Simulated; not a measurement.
TiNi3:
```xyz
16
Lattice="5.0331 0.0000 0.0000 -2.5165 4.3588 0.0000 0.0000 0.0000 8.2125" Properties=species:S:1:pos:R:3 pbc="T T T"
Ti     2.5165     1.4529     6.1594
Ti     0.0000     2.9058     2.0531
Ti     0.0000     0.0000     4.1062
Ti     0.0000     0.0000     0.0000
Ni     1.2583     2.1794     0.0000
Ni    -1.2583     2.1794     4.1062
Ni     2.5165     0.0000     0.0000
Ni     1.2583     2.1794     4.1062
Ni    -1.2583     2.1794     0.0000
Ni     2.5165     0.0000     4.1062
Ni     2.5165     2.8599     2.0531
Ni     0.0000     1.4989     6.1594
Ni    -1.2185     3.6093     6.1594
Ni     3.7350     0.7494     2.0531
Ni     1.2980     0.7494     2.0531
Ni     1.2185     3.6093     6.1594
```

Relaxed with PBEsol. Special points in fractions of this cell's reciprocal vectors: Γ (0.000, 0.000, 0.000); M (0.500, 0.000, 0.000); K (0.333, 0.333, 0.000); A (0.000, 0.000, 0.500); L (0.500, 0.000, 0.500); H (0.333, 0.333, 0.500).

Task: List the band energies nearest the Fermi level at these points for PBEsol in a plane-wave PAW code.

Result: In eV from the Fermi level; about four levels below and three above (degenerate sets whole), none deeper than 8.9 eV; points with the same levels are listed once.

| k | below | above |
|---|---|---|
| Γ | -0.45 -0.45 -0.42 -0.22 | 0.36 0.36 0.50 0.50 |
| M | -0.88 -0.81 -0.55 -0.53 | 0.06 0.49 0.51 |
| K | -0.84 -0.84 -0.70 -0.11 | 0.50 0.63 0.76 0.76 |
| A | -0.48 -0.48 -0.01 -0.01 | 0.59 0.59 0.59 0.59 |
| L | -0.87 -0.87 -0.44 -0.44 | 0.23 0.23 0.56 0.56 |
| H | -0.93 -0.93 -0.64 -0.64 | 0.31 0.31 0.69 0.69 |

Space group P6_3/mmc. The first step of the workflow began from a Materials Project structure, measured or hypothetical; the Crystallography Open Database files this formula in space group No. 194, but the cells were not matched. Whether it is the stable phase at ambient conditions was not checked. Symmetry was held in the PBEsol relaxation; whether a distortion lowers the energy is not shown. The run is not spin-polarised.

Potentials: the later of the program's two PAW sets.
